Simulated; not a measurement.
Computed with an electronic-structure code (plane waves, PAW, 420 eV cutoff): PBEsol, scalar-relativistic, no spin polarisation, 8×8×8 k-mesh, Gaussian smearing of 0.05 eV. The datasets are the program's generated set soft_2.

A compound XAs has these computed properties.

| Quantity | Value |
| --- | --- |
| Space group | F-43m (No. 216) |
| Conventional cell | a = 6.552 Å, b = 6.552 Å, c = 6.552 Å, α = 90.00°, β = 90.00°, γ = 90.00° |
| Volume | 35.15 Å³/atom |
| Band gap | zero (metallic) |
| Density of states at the Fermi level | 1.1 states/(eV·atom) |
| f electrons (orthogonalised atomic orbitals) | X 0.46 |
| Formation energy from the elements (0 K, uncorrected) | -0.47 eV/atom |
| Bulk modulus (Birch–Murnaghan) | 66 GPa |
| Pressure derivative B0′ | 4.1 |

Sites: X on 4a, As on 4d.

Q: Which element is X?
A. Ra
B. Pa
C. Th
D. Ac

A: C. X is Th, so the compound is ThAs.

This is a trial structure; measured cells of the compound in the Crystallography Open Database are in space group Fm-3m (rock salt).

Scalar-relativistic only: spin–orbit splittings of the heavy atoms' levels are missing. The cell is a metal with an odd number of electrons, and spin polarisation wasn't tried.

Timing: 5 of the runs behind this (PBEsol single point; inputs of 2 atoms) took 1.2 to 6.5 s of wall time each (median 1.4 s), on 4 threads of Arm Neoverse V1. Launch command: `dft run input.yaml --threads 4 --pin off --max-ram 4096MiB --backend cpu --events-out ev --progress --plain --runs-dir out`. The hosts were shared with other jobs. The program was a development build.
